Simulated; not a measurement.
Computed properties of GaSe

GaSe:
```
GaSe
1.0
    3.81573     0.00000     0.00000
   -1.90786     3.30452     0.00000
    0.00000     0.00000    36.50186
Ga Se
8 8
Direct
  0.33333   0.66667   0.21719
  0.66667   0.33333   0.71719
  0.00000   0.00000   0.53468
  0.00000   0.00000   0.03468
  0.33333   0.66667   0.28483
  0.66667   0.33333   0.78483
  0.00000   0.00000   0.96704
  0.00000   0.00000   0.46704
  0.00000   0.00000   0.68509
  0.00000   0.00000   0.18509
  0.66667   0.33333   0.93494
  0.33333   0.66667   0.43494
  0.66667   0.33333   0.06678
  0.33333   0.66667   0.56678
  0.00000   0.00000   0.31693
  0.00000   0.00000   0.81693
```

Space group P6_3mc (No. 186); conventional cell a = b = 3.816 Å, c = 36.502 Å, α = β = 90.00°, γ = 120.00°.

Method: the unnamed program at the PBE level (PAW). Structure relaxed to zero pressure with the same functional. Other levels are named where they apply.

### Cell and energy

- Volume per atom = 28.77 Å³
- Density = 4.29 g/cm³
- Formation energy from the elements (no fitted shifts) = -0.59 eV/atom

### Electronic structure

* **Band gap**: 1.34 eV (smallest direct gap 1.37 eV)
* **Valence-band maximum**: on the K–Γ line, 86 % of the way from K
* **Conduction-band minimum**: at Γ

The first step of the workflow began from a Materials Project structure, measured or hypothetical; the Crystallography Open Database files this formula in space group No. 186, but the cells were not matched. It is not the phase usual at ambient conditions (space group No. 194). Symmetry was held in the PBE relaxation; its stability against distortions is not shown here. The volume lies over 15 % above that of the usual cell of this phase: another minimum, or an error of the functional. A crystal of weakly bound layers computed without a dispersion correction: the cell and the soft elastic constants depend strongly on that. The references are the lowest solids computed at this level, not always the standard phases. Scalar-relativistic: spin–orbit coupling is off unless named, which matters more the heavier the elements.

Potentials: the earlier of the program's two PAW sets.
